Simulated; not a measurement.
A starting guess for LiH:

```yaml
crystal:
  lattice:
    - [0.00000, 2.03675, 2.03675]
    - [2.03675, 0.00000, 2.03675]
    - [2.03675, 2.03675, 0.00000]
  atoms:
    - { symbol: Li, position: [0.00000, 0.00000, 0.00000] }
    - { symbol: H, position: [0.50000, 0.50000, 0.50000] }
```

Task: What pressure does DFT-PBE with PAW potentials find here?

Result: -1.7 GPa.

Task: Cell and atoms are relaxed under the start's symmetry. What changes?

Result: The volume shrinks by 4.8 % and the energy changes by -2 meV/atom; space group Fm-3m. Structure at the end of this first relaxation, on a 10×10×10 k-mesh:
```yaml
crystal:
  lattice:
    - [0.00000, 2.00340, 2.00340]
    - [2.00340, 0.00000, 2.00340]
    - [2.00340, 2.00340, 0.00000]
  atoms:
    - { symbol: Li, position: [0.00000, 0.00000, 0.00000] }
    - { symbol: H, position: [0.50000, 0.50000, 0.50000] }
```

The PBE relaxation kept the symmetry of its start.

Potentials: the later of the program's two PAW sets.
